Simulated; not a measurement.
ZnSnN₂ in space group R-3m (No. 166; Sn on 3a, Zn on 3b, N on 6c) at seven volumes, plane-wave PAW PBE, shape and atoms relaxed at each. One row is withheld.

| V (Å³/atom) | P (GPa) |
|---|---|
| 10.535 | 19.20 |
| 10.882 | 11.67 |
| 11.229 | 5.34 |
| 11.576 | 0.01 |
| 11.924 | ? |
| 12.271 | -8.19 |
| 12.618 | -11.30 |

**Question.** Fit the shown pressures and predict the withheld one.

**Answer.** P = (3/2)B₀(x^(7/2) − x^(5/2))[1 + (3/4)(B′ − 4)(x − 1)] with x = (V₀/V)^(2/3). Least squares on the six rows gives V₀ = 11.578 Å³/atom, B₀ = 162 GPa, B′ = 4.84. At V = 11.924, x = 0.9806 and P = -4.44 GPa. The run itself gave -4.45 GPa.

A made-up cell: these elements were put on the sites of a structure type; neither database checked (COD, Materials Project) lists it. Its standing as an ambient phase is unchecked. The cell was relaxed with PBE under the symmetry of its start; whether a distortion lowers the energy is not shown. Spin–orbit coupling is left out wherever it is not named.

Potentials: the later of the program's two PAW sets.
